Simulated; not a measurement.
# BiTe$_{3}$ and its substituted relatives

Computed with DFT PBE, scalar-relativistic, plane waves, PAW. (420 eV cutoff, 12×12×12 k-mesh, Gaussian smearing of 0.10 eV, no spin polarisation)

The relaxed crystal:

```cif
data_structure
_symmetry_space_group_name_H-M 'P 1'
_symmetry_Int_Tables_number 1
_cell_length_a 8.6626
_cell_length_b 8.6626
_cell_length_c 8.6626
_cell_angle_alpha 28.837
_cell_angle_beta 28.837
_cell_angle_gamma 28.837
_cell_volume 133.73
loop_
_atom_site_label
_atom_site_type_symbol
_atom_site_fract_x
_atom_site_fract_y
_atom_site_fract_z
_atom_site_occupancy
Bi1 Bi 0.39276 0.39276 0.39276 1
Te1 Te 0.22338 0.22338 0.22338 1
Te2 Te 0.97757 0.97757 0.97757 1
Te3 Te 0.80478 0.80478 0.80478 1
```

Each substitution replaces an element on all its sites; cell and atoms are then relaxed within the symmetry of the start. The crystals needn't be the stable forms of their compositions. Lengths are those of the primitive cell. Mesh and smearing follow each crystal's size and gap, and all runs are without spin polarisation.

A cell with an odd number of electrons and no spin polarisation is a metal by construction and may be lower with spin. Spin-orbit coupling is left out, which matters for the bands and energies of heavy elements.

Task: Give the relaxed structure after Te→Se.

Result:
```cif
data_structure
_symmetry_space_group_name_H-M 'P 1'
_symmetry_Int_Tables_number 1
_cell_length_a 7.8349
_cell_length_b 7.8349
_cell_length_c 7.8349
_cell_angle_alpha 29.775
_cell_angle_beta 29.775
_cell_angle_gamma 29.775
_cell_volume 105.03
loop_
_atom_site_label
_atom_site_type_symbol
_atom_site_fract_x
_atom_site_fract_y
_atom_site_fract_z
_atom_site_occupancy
Bi1 Bi 0.39280 0.39280 0.39280 1
Se1 Se 0.22340 0.22340 0.22340 1
Se2 Se 0.97489 0.97489 0.97489 1
Se3 Se 0.80741 0.80741 0.80741 1
```
The structure is trigonal, space group R3m (No. 160). The conventional cell has a = 4.026 Å, b = 4.026 Å, c = 22.447 Å, α = 90.00°, β = 90.00°, γ = 120.00°. Around Bi (site symmetry 3m) lie 6 Se at 2.95 to 3.00 Å. Around Se (site symmetry 3m) lie 6 Se at 2.97 to 3.00 Å. Se (site symmetry 3m) is surrounded by 3 Bi at 3.00 Å and 3 Se at 3.00 Å. Se (site symmetry 3m) is surrounded by 3 Bi at 2.95 Å and 3 Se at 2.97 Å.

Task: Give the relaxed structure after Bi→Sb, Te→Se.

Result:
```cif
data_structure
_symmetry_space_group_name_H-M 'P 1'
_symmetry_Int_Tables_number 1
_cell_length_a 7.7190
_cell_length_b 7.7190
_cell_length_c 7.7190
_cell_angle_alpha 29.631
_cell_angle_beta 29.631
_cell_angle_gamma 29.631
_cell_volume 99.53
loop_
_atom_site_label
_atom_site_type_symbol
_atom_site_fract_x
_atom_site_fract_y
_atom_site_fract_z
_atom_site_occupancy
Sb1 Sb 0.39312 0.39312 0.39312 1
Se1 Se 0.22217 0.22217 0.22217 1
Se2 Se 0.97809 0.97809 0.97809 1
Se3 Se 0.80512 0.80512 0.80512 1
```
Symmetry: R3m, No. 160, trigonal system. Conventional cell: a = 3.948 Å, b = 3.948 Å, c = 22.125 Å, α = 90.00°, β = 90.00°, γ = 120.00°. Around Sb (site symmetry 3m) lie 6 Se at 2.87 to 2.91 Å. Around Se (site symmetry 3m) lie 6 Se at 2.94 to 3.02 Å. Se (site symmetry 3m) has 3 Sb at 2.91 Å and 3 Se at 3.02 Å as nearest neighbours. Around Se (site symmetry 3m) lie 3 Sb at 2.87 Å and 3 Se at 2.94 Å.

Timing: 4 of the runs behind this (PBE cell relaxation; inputs of 4 atoms) took 55 s to 8.9 min of wall time each, on one thread of Arm Neoverse V2. Launch command: `dft run input.yaml --threads 1 --pin off --max-ram 2560MiB --backend cpu --events-out ev --progress --plain --runs-dir out`. The hosts were shared, so the times are rough. The program was a development build.
